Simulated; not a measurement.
## Two states of YRu$_{2}$

```
CELL_PARAMETERS angstrom
0.00000 3.35316 3.35316
3.35316 0.00000 3.35316
3.35316 3.35316 0.00000
ATOMIC_POSITIONS crystal
Ru 0.25000 0.25000 0.25000
Ru 0.75000 0.75000 0.75000
Y 0.00000 0.00000 0.00000
```

The numbers come from plane-wave PAW DFT: r2SCAN, 500 eV, 6×6×6 Γ-centred k points, fermi-dirac occupations (width 0.1 eV). Nothing was relaxed.

State A: no moments (no spin polarisation). State B: Ru1 down, Ru2 down (collinear spin).

**Question.** Which state is lower, and how do they differ?

**Answer.** State B is lower by 89.3 meV an atom at zero smearing; in free energy at this smearing B lies -76.1 meV an atom from A.

```
state  free energy (meV/atom)  largest moment in a small sphere (μB)  net moment (μB/cell)  gap on mesh (eV)  pressure (GPa)  largest force (eV/Å)
    A                    76.1                                   0.00                  0.00             metal           -13.8                  0.00
    B                     0.0                                   1.54                  2.94             metal           -11.4                  0.00
```

Origin: a known structure type with other elements, at an estimated volume, so it need not be a known compound. Caveats: atoms or cell far from equilibrium.

Run times: of two timed runs behind this (inputs of 3 atoms), the shorter took 11 s of wall time and the longer 32 s, on one thread (processor not recorded). The program was a development build.
